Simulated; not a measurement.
## Screening candidate structures of InFe2H3

Theory: DFT PBE, scalar-relativistic, plane waves, PAW. Each cell gets a short relaxation within its symmetry: 420 eV, a coarse mesh through Γ, smearing of 0.2 eV, at most 16 steps to 0.08 eV/Å and 0.8 GPa. Magnetic atoms start with parallel moments. Energies are free energies per atom, good to about 0.1 eV/atom between metallic cells, end volumes are rough, and groups of ends are read at 0.1 Å.

The candidates are structure types from databases with the species swapped and random cells on Wyckoff sites, with guessed sizes. Not shown: 1 further candidate, unfinished, in doubt or set aside.

```
 #               made from                       sites  V start (Å³/atom)
 1   random sites (P6/mmm)          In 1b; Fe 2e; H 3g               12.3
 2   random sites (P4/mmm)  In 1c; Fe 1d, 1b; H 2h, 1a               12.1
 3    random sites (P-6m2)  In 1a; Fe 1b, 1c; H 2g, 1d               14.7
 4   random sites (P4/mmm)      In 1a; Fe 2h; H 2f, 1b               14.7
 5   random sites (P6/mmm)          In 1a; Fe 2e; H 3f               12.6
 6  Er2Mg3Ru cell (P4/mmm)      In 1a; Fe 2h; H 2g, 1d               14.8
 7   random sites (P4/mmm)      In 1b; Fe 2g; H 2e, 1a               13.0
 8   random sites (I4/mmm)      In 2b; Fe 4c; H 4d, 2a               12.5
 9   random sites (P6/mmm)          In 1b; Fe 2c; H 3g               14.5
10   random sites (P6/mmm)      In 1b; Fe 2e; H 2d, 1a               13.0
11   HoCo3B2 cell (P6/mmm)          In 1a; Fe 2c; H 3g               10.6
12   random sites (P4/mmm)      In 1c; Fe 2h; H 1d, 2f               13.2
13   random sites (P4/mmm)  In 1c; Fe 1b, 1d; H 1a, 2g               14.5
14   random sites (P6/mmm)          In 1a; Fe 2d; H 3f               11.4
15  MgSc3Ru2 cell (P4/mmm)      In 1d; Fe 2h; H 1a, 2g               13.7
16   random sites (P4/mmm)      In 1c; Fe 2f; H 1d, 2h               14.0
17   Li3PrBi2 cell (P-3m1)      In 1a; Fe 2d; H 2d, 1b               13.7
18    YB2Rh3 cell (P6/mmm)          In 1b; Fe 2d; H 3f               11.7
19   random sites (P4/mmm)      In 1b; Fe 2f; H 1a, 2g               14.1
```

Problem. What does the screen give?

Solution. The lowest end, though stopped early, has space group P-3m1 (No. 164) and 8.9 Å³/atom; only candidate 17 reaches it. The lowest start before relaxing, candidate 11, ends close behind.

| # | E start (eV/atom) | E end (eV/atom) | end group | V end (Å³/atom) | finished | same end as |
| --- | --- | --- | --- | --- | --- | --- |
| 17 | 0.86 | 0.00 | P-3m1 | 8.9 | stopped early | - |
| 18 | 0.31 | 0.14 | P6/mmm | 9.0 | yes | - |
| 11 | 0.22 | 0.14 | P6/mmm | 9.0 | yes | 18 |
| 9 | 0.92 | 0.14 | P6/mmm | 9.0 | yes | - |
| 6 | 1.50 | 0.17 | P4/mmm | 9.7 | yes | - |
| 14 | 1.14 | 0.21 | P6/mmm | 7.7 | stopped early | - |
| 15 | 0.69 | 0.30 | P4/mmm | 10.0 | yes | - |
| 13 | 0.80 | 0.42 | P4/mmm | 11.1 | yes | - |
| 2 | 0.90 | 0.48 | P4/mmm | 12.8 | yes | - |
| 19 | 0.91 | 0.54 | P4/mmm | 13.4 | stopped early | - |
| 8 | 0.61 | 0.56 | I4/mmm | 13.3 | yes | - |
| 4 | 1.07 | 0.84 | P4/mmm | 12.3 | yes | - |
| 10 | 2.08 | 1.04 | P6/mmm | 15.0 | yes | - |
| 7 | 1.68 | 1.05 | P4/mmm | 19.3 | yes | - |
| 12 | 2.09 | 1.06 | P4/mmm | 19.4 | yes | 7 |
| 3 | 1.61 | 1.09 | P-6m2 | 20.2 | yes | - |
| 16 | 2.57 | 1.09 | P4/mmm | 27.3 | yes | - |
| 5 | 2.34 | 1.19 | P6/mmm | 16.4 | yes | - |
| 1 | 3.61 | 1.20 | P6/mmm | 16.6 | yes | 5 |

Energies count from the lowest end; groups are read at 0.1 Å. Cells stopped early, at the step cap or the time limit, are upper bounds. Ends are matched loosely, so a merged end can be a slightly distorted copy, and ends listed apart can be strained forms of one structure.

With hydrogen, zero-point motion can shift such differences by 10 meV/atom or more. Other magnetic orders may lie lower. The runs shown took about 23 CPU minutes on Arm Neoverse V1, a shared host. Some structure types and database cells were kept out of the candidates from the start, so a known form may be missing.
